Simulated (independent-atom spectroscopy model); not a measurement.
Model calculation of the refractive index n = 1 − δ + i β from Henke atomic scattering factors, independent atoms; the tables cover 30 eV to 30 keV.

The intended calculation: Ba₂DyTaO₆, density 7.639 g/cm³, photon energy 12398.4 eV.

Task: This was typed. What does the program do?

```yaml
formula: Ba2DyTaO6
density: 7639   # g/cm3
photon_energy: 12398.4   # eV
```

Result: It runs and returns δ = 8.509e-03, β = 8.024e-04. The density was typed in kg/m³, 1000 times too large, and δ and β scale with it. The sound input gives δ = 8.509e-06 and β = 8.024e-07.
